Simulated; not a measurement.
The relaxed structure here is a generated cell of ScF3: the first start was made by placing the elements on the sites of a structure type, and the end was not matched to a known phase here, so it may be hypothetical.

A relaxed cell of ScF3 (Im-3m (No. 229)), relaxed on a k-mesh at least as fine as the one used below. All values below come from PBEsol (plane waves to 420 eV, PAW, scalar-relativistic). Γ-centred k-mesh 7×7×7 on the run's cell (coarser than for final values), Fermi–Dirac smearing 0.05 eV.

```
ScF3
1.0
   -4.40730     4.40730     4.40730
    0.00000     0.00000     4.40730
    0.00000     4.40730     0.00000
F Sc
6 2
Direct
  0.50000   0.50000   0.50000
  0.00000   0.50000   0.50000
  0.00000   0.50000   0.00000
  0.50000   0.50000   0.00000
  0.00000   0.00000   0.50000
  0.50000   0.00000   0.50000
  0.00000   0.00000   0.00000
  0.50000   0.00000   0.00000
```

The atoms are displaced along an unstable phonon of this cell by (Å):

| atom | ux | uy | uz |
|---|---|---|---|
| F1 | 0.000 | 0.000 | 0.013 |
| F2 | 0.000 | 0.000 | -0.013 |
| F3 | 0.000 | 0.000 | 0.150 |
| F4 | 0.000 | 0.000 | -0.150 |
| F5 | 0.000 | 0.000 | 0.013 |
| F6 | 0.000 | 0.000 | -0.013 |
| Sc7 | 0.000 | 0.000 | -0.033 |
| Sc8 | 0.000 | 0.000 | 0.033 |

Question: What forces (eV/Å) and pressure result?

Answer: 
```
atom    Fx    Fy     Fz
----  ----  ----  -----
F1    0.00  0.00   0.09
F2    0.00  0.00  -0.09
F3    0.00  0.00   1.27
F4    0.00  0.00  -1.27
F5    0.00  0.00   0.09
F6    0.00  0.00  -0.09
Sc7   0.00  0.00  -0.53
Sc8   0.00  0.00   0.53
```

Pressure +1.2 GPa.

Question: Estimate the energy cost of the displacement in the harmonic approximation and compare with the calculation.

Answer: For a harmonic well ΔE = −½ Σ F·u = -0.209 eV a cell, or -26 meV/atom. The calculated energy relative to the undisplaced cell is -0.030 eV/atom, so the harmonic estimate holds well.

The undisplaced cell is probably no minimum: from this displacement the run went on to P4/nmm (No. 129), 0.784 eV/atom below it.

No spin polarisation in the result.
